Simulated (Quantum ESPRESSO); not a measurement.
```
CELL_PARAMETERS angstrom
      5.02261     0.00000     0.00000
      0.00000     5.02261     0.00000
      0.00000     0.00000    10.03062
ATOMIC_POSITIONS crystal
  Na 0.00000 0.00000 0.33620
  Na 0.00000 0.00000 0.66380
  Na 0.50000 0.50000 0.83620
  Na 0.50000 0.50000 0.16380
  Sn 0.00000 0.00000 0.00000
  Sn 0.50000 0.50000 0.50000
  F  0.72083 0.72083 0.00000
  F  0.27917 0.27917 0.00000
  F  0.77917 0.22083 0.50000
  F  0.22083 0.77917 0.50000
  F  0.68774 0.68774 0.35374
  F  0.31226 0.31226 0.64626
  F  0.81226 0.18774 0.85374
  F  0.18774 0.81226 0.14626
  F  0.31226 0.31226 0.35374
  F  0.68774 0.68774 0.64626
  F  0.18774 0.81226 0.85374
  F  0.81226 0.18774 0.14626
```
The cell comes from the Materials Project (a computed structure). It is Na2SnF6 in P4₂/mnm; whether this form has been observed was not checked. Stability against distortions was not tested. Forces on the atoms reach 0.11 eV/Å at this level.

A lattice sum over point charges, one formal value an element (Na +1, Sn +4, F -1), with no Sternheimer factor, costs far less than a self-consistent run. Taken along the main axis of each site's self-consistent tensor, it gives:

| site | V along that axis, point charges (a.u.) |
|---|---|
| F1 (atoms 7, 8, 9, 10) | 0.141 |
| F2 (atoms 11, 12, 13, 14, 15, 16, …) | 0.136 |

Problem. How do the values of a PBE PAW density (pw.x of a modified build of Quantum ESPRESSO, JTH datasets) with the all-electron reconstruction of Petrilli and co-workers compare?

Solution. 
```
site  Vzz, PAW (a.u.)  PAW over point charges
----  ---------------  ----------------------
F1              1.233                     8.7
F2              1.200                     8.8
```
  Cores are frozen. Against all-electron runs on small test molecules, this scheme's |Vzz| missed by −6 to +4 % (−29 % in KF) on F. Na, Sn had no test against all-electron runs. Spin–orbit coupling is left out, a limit on Sn. Where η passes 0.9 the sign of Vzz means little.
